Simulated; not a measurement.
**Structure search for SiC2F**

The calculation used an electronic-structure code, DFT PBE, scalar-relativistic, plane waves, PAW. Settings: cutoff 420 eV, Γ-centred meshes spaced at most about 0.3 Å⁻¹, and about 0.25 Å⁻¹ or finer for metals (2π included), Gaussian smearing. No spin polarisation.

Formation energies are uncorrected and refer to the elements' standard structures at the same level (F₂ as a molecule).

All energies are static (0 K, no zero-point motion). Only the structures computed here compete, so a lower one can exist. No dispersion correction is applied, so the spacing and binding between layers, chains or molecules are poorly described (P4/mmm at 12.2 Å³/atom, P4/mmm at 9.6 Å³/atom), and this can change margins and order among such cells. In P4/mmm at 12.2 Å³/atom, P6/mmm at 10.3 Å³/atom, P4/mmm at 9.6 Å³/atom, P6/mmm at 11.9 Å³/atom an odd number of electrons in the primitive cell allows no gap without spin; a larger cell or a magnetic state could open one. The reference form of C is held partly by dispersion forces, which this level lacks.

Invented guesses were relaxed alike, and ends that match in structure were merged. ΔE counts from the first row. Coordination counts C or Si atoms around F (for each partner element, those within 1.25 times its shortest distance or 1.15 times the sum of covalent radii, where it is the nearest in units of that sum or under 1.3; the shortest distance is added where it is long for a bond). The ends were matched against large subsets of the Crystallography Open Database and the Materials Project, so a missing match doesn't prove that a structure is unreported.

```json
{"#": "1", "reached from": "Gd2ZnAg type (P4/mmm)", "type and space group": "P4/mmm (No. 123)", "atoms": "4", "Å³/atom": "12.2", "coordination": "F 2", "ΔE (meV/atom)": "0", "gap on mesh (eV)": "0.00", "in databases": "no match"}
{"#": "2", "reached from": "random cell", "type and space group": "P6/mmm (No. 191)", "atoms": "4", "Å³/atom": "10.3", "coordination": "F 2", "ΔE (meV/atom)": "192", "gap on mesh (eV)": "0.00", "in databases": "no match"}
{"#": "3", "reached from": "CuSnPd2 type (P4/mmm)", "type and space group": "P4/mmm (No. 123)", "atoms": "4", "Å³/atom": "9.6", "coordination": "F 4 from 2.1 Å", "ΔE (meV/atom)": "980", "gap on mesh (eV)": "0.00", "in databases": "no match"}
{"#": "4", "reached from": "Na2LiN type (P6/mmm)", "type and space group": "P6/mmm (No. 191)", "atoms": "4", "Å³/atom": "11.9", "coordination": "F 2", "ΔE (meV/atom)": "1534", "gap on mesh (eV)": "0.00", "in databases": "no match"}
```

The lowest: Space group P4/mmm (No. 123), tetragonal, a = 3.528 Å, c = 3.930 Å. Si is surrounded by 2 F at 1.96 Å and 8 C at 2.57 Å; C is surrounded by 1 C at 1.27 Å and 4 Si at 2.57 Å; F is surrounded by 2 Si at 1.96 Å. Its energy over the elements is +0.94 eV/atom. The separate elements lie lower, so it is unstable against them. An observed structure of this formula, if there is one, may be missing.

```yaml
crystal:
  lattice:
    - [3.52789, 0.00000, 0.00000]
    - [0.00000, 3.52789, 0.00000]
    - [0.00000, 0.00000, 3.92979]
  atoms:
    - { symbol: Si, position: [0.50000, 0.50000, 0.50000] }
    - { symbol: C, position: [0.00000, 0.00000, 0.66201] }
    - { symbol: C, position: [0.00000, 0.00000, 0.33799] }
    - { symbol: F, position: [0.50000, 0.50000, 0.00000] }
```

The second: Space group P6/mmm (No. 191), hexagonal, a = 3.520 Å, c = 3.833 Å. Si is surrounded by 2 F at 1.92 Å and 6 C at 2.03 Å; C is surrounded by 3 C at 2.03 Å and 3 Si at 2.03 Å; F is surrounded by 2 Si at 1.92 Å. Counting C or Si atoms around F, the first and the second both have F 2. The first holds C–C pairs (shortest 1.27 Å); in the second the shortest C–C distance is 2.03 Å. Cells relaxed within their symmetry can be saddle points. Some types were kept out of the candidates beforehand, so the set may lack a known form.
